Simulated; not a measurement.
**SiO2 (space group R32), frozen-phonon scan**

Starting cell, SiO₂ (space group R32):

```
SiO2
1.0
    3.96209     2.28752     2.60648
   -3.96209     2.28752     2.60648
    0.00000    -4.57503     2.60648
Si O
3 6
Direct
  0.71536   0.28464   0.50000
  0.50000   0.71536   0.28464
  0.28464   0.50000   0.71536
  0.30903   0.69097   0.50000
  0.50000   0.30903   0.69097
  0.69097   0.50000   0.30903
  0.00000   0.33348   0.66652
  0.66652   0.00000   0.33348
  0.33348   0.66652   0.00000
```

A phonon eigenvector at Γ is frozen into this cell: atom i moves by Q times the vector below, so Q is the largest atomic displacement, in Å. The cell is held.

```json
[
 {"atom": "Si1", "x": "0.000", "y": "0.029", "z": "-0.438"},
 {"atom": "Si2", "x": "-0.025", "y": "-0.014", "z": "-0.438"},
 {"atom": "Si3", "x": "0.025", "y": "-0.014", "z": "-0.438"},
 {"atom": "O4", "x": "0.000", "y": "0.096", "z": "-0.057"},
 {"atom": "O5", "x": "-0.083", "y": "-0.048", "z": "-0.057"},
 {"atom": "O6", "x": "0.083", "y": "-0.048", "z": "-0.057"},
 {"atom": "O7", "x": "0.490", "y": "0.283", "z": "0.825"},
 {"atom": "O8", "x": "-0.490", "y": "0.283", "z": "0.825"},
 {"atom": "O9", "x": "0.000", "y": "-0.566", "z": "0.825"}
]
```

Computed with LDA (plane waves to 420 eV, PAW, scalar-relativistic). k mesh 7×7×7 (Γ-centred), Fermi-Dirac smearing 0.05 eV. E stands for the smeared free energy. Compression counts positive. SiO2 was relaxed with its symmetry unable to fall. This structure of SiO2 comes from the Materials Project and wasn't matched to a measured cell, so whether it has been observed is unchecked; the measured ambient cells at hand have space group No. 92 or 136 or 152 or 180. The zero of ΔE is the undisplaced structure.

```json
[
 {"Q (Å)": "-0.180", "ΔE (meV/cell)": "5386", "−dE/dQ from forces (eV/Å)": "68.615", "P (GPa)": "17.3"},
 {"Q (Å)": "-0.150", "ΔE (meV/cell)": "3573", "−dE/dQ from forces (eV/Å)": "52.666", "P (GPa)": "11.8"},
 {"Q (Å)": "-0.120", "ΔE (meV/cell)": "2201", "−dE/dQ from forces (eV/Å)": "39.224", "P (GPa)": "7.5"},
 {"Q (Å)": "-0.090", "ΔE (meV/cell)": "1200", "−dE/dQ from forces (eV/Å)": "27.742", "P (GPa)": "4.1"},
 {"Q (Å)": "-0.060", "ΔE (meV/cell)": "522", "−dE/dQ from forces (eV/Å)": "17.705", "P (GPa)": "1.8"},
 {"Q (Å)": "-0.030", "ΔE (meV/cell)": "129", "−dE/dQ from forces (eV/Å)": "8.617", "P (GPa)": "0.4"},
 {"Q (Å)": "0.000", "ΔE (meV/cell)": "0", "−dE/dQ from forces (eV/Å)": "0.000", "P (GPa)": "0.0"},
 {"Q (Å)": "0.030", "ΔE (meV/cell)": "129", "−dE/dQ from forces (eV/Å)": "-8.617", "P (GPa)": "0.4"},
 {"Q (Å)": "0.060", "ΔE (meV/cell)": "522", "−dE/dQ from forces (eV/Å)": "-17.705", "P (GPa)": "1.8"},
 {"Q (Å)": "0.090", "ΔE (meV/cell)": "1200", "−dE/dQ from forces (eV/Å)": "-27.742", "P (GPa)": "4.1"},
 {"Q (Å)": "0.120", "ΔE (meV/cell)": "2201", "−dE/dQ from forces (eV/Å)": "-39.224", "P (GPa)": "7.5"},
 {"Q (Å)": "0.150", "ΔE (meV/cell)": "3573", "−dE/dQ from forces (eV/Å)": "-52.666", "P (GPa)": "11.8"},
 {"Q (Å)": "0.180", "ΔE (meV/cell)": "5386", "−dE/dQ from forces (eV/Å)": "-68.615", "P (GPa)": "17.3"}
]
```

Summary:

```
Property                                                                                                             Result
-----------------------------------------------------------  --------------------------------------------------------------
Energy at Q = 0.180 Å                                                                                         5386 meV/cell
Space group of the distorted cell                                                            R3 (No. 146), lowered from R32
Symmetry of the curve                                                                         even: the same for both signs
Shape of the curve                                           a single well with its minimum at or next to zero displacement
Harmonic wavenumber from the curvature (finite differences)                                                       1093 cm⁻¹
Wavenumber by perturbation theory (DFPT, on another k mesh)                                                       1093 cm⁻¹
```

(For displaced atoms, the force is minus the slope of the energy, and its curvature is a force constant, which sets phonon frequencies.)
